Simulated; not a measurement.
Mg2Si (antifluorite type, space group Fm-3m)

```
Mg2Si
1.0
    0.00000     6.36484     6.36484
    3.18242     3.18242     6.36484
    3.18242     3.18242     0.00000
Si Mg
2 4
Cartesian
  0.00000   0.00000   0.00000
  3.18242   6.36484   9.54726
  1.59121   7.95605   7.95605
  1.59121   4.77363   4.77363
  4.77363  11.13847  11.13847
  4.77363   7.95605   7.95605
```

The atoms are displaced by Q × the pattern below (from a DFPT mode at X = (0.5, 0.5, 0.0), largest move 1; Q in Å), at fixed cell. (q is in reciprocal vectors of the primitive cell; the cell shown is doubled to hold the pattern.)

```csv
atom,x,y,z
Mg3,0.000,0.000,-1.000
Mg4,0.000,0.000,1.000
Mg5,0.000,0.000,-1.000
Mg6,0.000,0.000,1.000
```

Atoms not listed stay in place.

These are PBE (plane waves to 420 eV, PAW, scalar-relativistic) values and carry that method's errors. k mesh 9×9×9 (Γ-centred), Fermi-Dirac smearing 0.05 eV. Mg2Si was relaxed with its symmetry unable to fall.

| Q (Å) | −dE/dQ from forces (eV/Å) |
|---|---|
| -0.180 | 1.473 |
| -0.150 | 1.225 |
| -0.120 | 0.979 |
| -0.090 | 0.733 |
| -0.060 | 0.488 |
| -0.030 | 0.244 |
| 0.000 | 0.000 |
| 0.030 | -0.244 |
| 0.060 | -0.488 |
| 0.090 | -0.733 |
| 0.120 | -0.979 |
| 0.150 | -1.225 |
| 0.180 | -1.473 |

Question: What harmonic wavenumber does the curvature at Q = 0 give?

Answer: 151 cm⁻¹. E″ = 8.13 eV/Å², M = Σ mᵢ|uᵢ|² = 97.2 u, ν̃ = 521.5·√(|E″|/M).

(A displaced cell: forces are minus the slopes of the energy, force constants its curvatures, and phonons follow from these.)
